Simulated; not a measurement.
A bilayer cut from bulk TiS2 (CdI2 type), in the bulk's stacking and in-plane cell, with 15 Å of vacuum. The upper layer (atoms 4 to 6) slides over the lower.

```yaml
crystal:
  lattice:
    - [3.40998, 0.00000, 0.00000]
    - [1.70499, 2.95313, 0.00000]
    - [0.00000, 0.00000, 23.55264]
  atoms:
    - { symbol: S, position: [0.66667, 0.66667, 0.31792] }
    - { symbol: Ti, position: [0.00000, 0.00000, 0.37769] }
    - { symbol: S, position: [0.33333, 0.33333, 0.43735] }
    - { symbol: S, position: [0.66667, 0.66667, 0.56265] }
    - { symbol: Ti, position: [0.00000, 0.00000, 0.62231] }
    - { symbol: S, position: [0.33333, 0.33333, 0.68208] }
```

In-plane vectors a = (3.410, 0.000) Å, b = (1.705, 2.953) Å, area 10.07 Å². The shift is s times the vector a (length 3.410 Å), so s = 1 restores the start. Atoms relax along the normal only. γ = [E(shift) − E(0)] / area.

Calculation: r2SCAN+rVV10 (plane waves to 500 eV, PAW, scalar-relativistic). k mesh 16×16×1 (Γ-centred), Fermi-Dirac smearing 0.05 eV. Energies are extrapolated to zero smearing. TiS2 is run without spin polarisation. TiS2 was relaxed with its symmetry unable to fall. The zero of γ is zero shift.

```tsv
s	γ (mJ/m²)
0.000	0
0.083	9
0.167	30
0.250	53
0.333	71
0.417	withheld
0.500	85
0.583	withheld
0.667	71
0.750	53
0.833	30
0.917	9
```

Task: Fit a Fourier form (three harmonics of 1 − cos and sin) to the given rows and predict γ at s = 0.583.

Result: Least squares on the 10 given rows: γ = (42.0)·[1 − cos(2πs)] + (5.3)·[1 − cos(4πs)] + (0.5)·[1 − cos(6πs)], in mJ/m²; root-mean-square residual 0.1 mJ/m². At 0.583 the fit gives 82 mJ/m²; the calculation gives 82 mJ/m², the same to the digits shown. 

(The slope of γ gives the shear force per area between the displaced halves; near zero shift its curvature is an elastic stiffness.)
